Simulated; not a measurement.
# Zone-centre modes in Ta$_{3}$Ru

Computed with DFT PBEsol, scalar-relativistic, plane waves, PAW. Cutoff 420 eV, Γ-centred 14×14×14 k-points, Gaussian smearing of 0.15 eV. Spin–orbit coupling is left out, which can shift energies with elements as heavy as these. No spin polarisation.

Zero of the scan (relaxed at this level; it needn't be the usual structure):

```yaml
crystal:
  lattice:
    - [0.00000, 3.19614, 3.19614]
    - [3.19614, 0.00000, 3.19614]
    - [3.19614, 3.19614, 0.00000]
  atoms:
    - { symbol: Ta, position: [0.25000, 0.25000, 0.25000] }
    - { symbol: Ta, position: [0.75000, 0.75000, 0.75000] }
    - { symbol: Ta, position: [0.50000, 0.50000, 0.50000] }
    - { symbol: Ru, position: [0.00000, 0.00000, 0.00000] }
```

Harmonic modes by finite displacements of 0.02 Å, without the LO–TO term.

(1) At this geometry, is the structure stable against these modes?

(2) List the wavenumbers in cm⁻¹.

Answers

(1) Yes: no mode is imaginary beyond 10 cm⁻¹, and only the three translations lie near zero.

(2) 0, 0, 0, 162, 162, 162, 188, 188, 188, 189, 189, 189.

Cost: 1 run of about 2.4 core-minutes, on Arm Neoverse V2 (shared hosts).